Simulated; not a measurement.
TiPbO3:
```xyz
5
Lattice="3.8551 0.0000 0.0000 0.0000 3.8551 0.0000 0.0000 0.0000 4.0538" Properties=species:S:1:pos:R:3 pbc="T T T"
Ti     1.9276     1.9276     2.3206
Pb     0.0000     0.0000     0.4308
O      0.0000     1.9276     2.0275
O      1.9276     0.0000     2.0275
O      1.9276     1.9276     0.0453
```

Tensor components refer to the Cartesian frame of this cell.

**Question.** Give the high-frequency dielectric tensor and the Born effective charge tensors of the independent atoms from DFPT, LDA (plane waves, PAW).

**Answer.** 
ε∞:
```
7.62  0.00  0.00
0.00  7.62  0.00
0.00  0.00  7.07
```
Z* of atom 1 (Ti), rows: field, columns: displacement, in e:
```
6.36  0.00  0.00
0.00  6.36  0.00
0.00  0.00  5.50
```
Z* of atom 2 (Pb), rows: field, columns: displacement, in e:
```
3.81  0.00  0.00
0.00  3.81  0.00
0.00  0.00  3.53
```
Z* of atom 3 (O), rows: field, columns: displacement, in e:
```
-5.29   0.00   0.00
 0.00  -2.66   0.00
 0.00   0.00  -2.20
```
Z* of atom 5 (O), rows: field, columns: displacement, in e:
```
-2.22   0.00   0.00
 0.00  -2.22   0.00
 0.00   0.00  -4.64
```

Space group P4mm. The cell was relaxed with LDA under the symmetry of its start. No spin polarisation was allowed. Scalar-relativistic: spin–orbit coupling is off unless named, which matters more the heavier the elements.

Potentials: the earlier of the program's two PAW sets. The files were generated under PBE; for other functionals the program regenerates the frozen cores, and for LDA and PBEsol the local potential too.
